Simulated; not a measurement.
Given:

ZrCl2:
```
CELL_PARAMETERS angstrom
      1.69824     0.98048     6.56532
     -1.69824     0.98048     6.56532
      0.00000    -1.96096     6.56532
ATOMIC_POSITIONS crystal
  Zr 0.99993 0.99993 0.99993
  Cl 0.57975 0.57975 0.57975
  Cl 0.75343 0.75343 0.75343
```

This is the r²SCAN+D4-relaxed structure. x, y and z are the axes in which the lattice vectors are written.

Task: All from the unnamed program at the r²SCAN+D4 level (PAW), unless another level is named. Estimate the band gap.

Result: 1.04 eV (indirect).

Task: Predict the gap with spin–orbit coupling.

Result: 1.00 eV.

Task: Give the valence-band maximum.

Result: off the standard path, at k = (0.083, 0.417, -0.253).

Space group R3m. The workflow started from a Materials Project entry (that database holds measured and hypothetical structures alike); the Crystallography Open Database files this formula in space group No. 160, but the cells were not matched. Its standing as an ambient phase is unchecked. The cell was relaxed with r²SCAN+D4 under the symmetry of its start; whether a distortion lowers the energy is not shown. No spin polarisation was allowed. Scalar-relativistic: spin–orbit coupling is off unless named, which matters more the heavier the elements.

Potentials: the later of the program's two PAW sets.
